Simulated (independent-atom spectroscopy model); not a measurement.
Computed as the mass-weighted sum of elemental attenuation coefficients from the Elam tables.

Question: What fraction of a narrow beam of 382 keV photons passes 5.7 mm of HoTh (density 10.484 g/cm³)?

Answer: The formula mass is 396.9 g/mol (xraylib weights).

```
element  atoms  mass fraction  μ/ρ (cm²/g)  product
     Ho      1         0.4155       0.1748  0.07261
     Th      1         0.5845       0.3040   0.1777
```

The sum is μ/ρ = 0.2503 cm²/g, so μ = 2.624 cm⁻¹ and the transmission is exp(−μt) = 0.224.
